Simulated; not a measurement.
Sb2Au:
```xyz
12
Lattice="6.6739 0.0000 0.0000 0.0000 6.6739 0.0000 0.0000 0.0000 6.6739" Properties=species:S:1:pos:R:3 pbc="T T T"
Sb     2.5031     0.8339     5.8400
Sb     4.1708     5.8400     0.8339
Sb     0.8339     5.8400     2.5031
Sb     5.8400     0.8339     4.1708
Sb     5.8400     2.5031     0.8339
Sb     0.8339     4.1708     5.8400
Sb     4.1708     4.1708     4.1708
Sb     2.5031     2.5031     2.5031
Au     0.0000     3.3369     3.3369
Au     3.3369     3.3369     0.0000
Au     3.3369     0.0000     3.3369
Au     0.0000     0.0000     0.0000
```

Relaxed with PBEsol. Special points in fractions of this cell's reciprocal vectors: Γ (0.000, 0.000, 0.000); X (0.000, 0.500, 0.000); M (0.500, 0.500, 0.000); R (0.500, 0.500, 0.500); X1 (0.500, 0.000, 0.000).

Problem. List the band energies nearest the Fermi level at these points for the unnamed program at the PBEsol with spin–orbit coupling level (PAW).

Solution. In eV from the Fermi level; about four levels below and three above (degenerate sets whole), none deeper than 8.9 eV; points with the same levels are listed once.

```
k                                below                          above
-  -----------------------------------  -----------------------------
Γ              -0.74 -0.74 -0.74 -0.74  0.77 0.77 1.92 1.92 1.92 1.92
X              -0.21 -0.21 -0.21 -0.21            0.57 0.57 0.57 0.57
M              -1.26 -1.26 -1.26 -1.26            0.51 0.51 0.51 0.51
R  -0.91 -0.91 -0.91 -0.91 -0.91 -0.91  1.43 1.43 1.43 1.43 1.43 1.43
```

Space group Pa-3. The first step of the workflow began from a Materials Project structure, measured or hypothetical; the Crystallography Open Database files this formula in space group No. 205, but the cells were not matched. Its standing as an ambient phase is unchecked. Symmetry was held in the PBEsol relaxation; whether a distortion lowers the energy is not shown.

Potentials: the later of the program's two PAW sets.
